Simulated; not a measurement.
La$_{2}$O$_{3}$ (hexagonal A-type, P-3m1) at seven volumes, the unnamed program at the PBE level (PAW), shape and atoms relaxed at each. One row is withheld.

```tsv
V (Å³/atom)	P (GPa)	gap on the k-mesh (eV)
15.144	12.17	3.93
15.643	7.53	3.91
16.143	3.52	3.88
16.642	0.00	3.86
17.141	-3.06	3.84
17.640	-5.67	3.80
18.140	?	?
```

**Question.** Fit the shown pressures and predict the withheld one.

**Answer.** P = (3/2)B₀(x^(7/2) − x^(5/2))[1 + (3/4)(B′ − 4)(x − 1)] with x = (V₀/V)^(2/3). Least squares on the six rows gives V₀ = 16.643 Å³/atom, B₀ = 109 GPa, B′ = 3.65. At V = 18.140, x = 0.9442 and P = -8.02 GPa. The run itself gave -7.94 GPa.

**Question.** Do the same for the gap.

**Answer.** A parabola in y = ln(V/V₀) gives E_g = 3.86 + (-0.9)y + (-2)y² eV; at y = 0.0861 that is 3.77 eV. The run gave 3.73 eV, so the gap falls faster here than the parabola says. A higher-order term could account for this, as could a band edge that moves to another band or point; the gaps alone don't tell which.

The PBE relaxation kept the symmetry of its start. Scalar-relativistic: spin–orbit coupling is off unless named, which matters more the heavier the elements.

Potentials: the later of the program's two PAW sets.
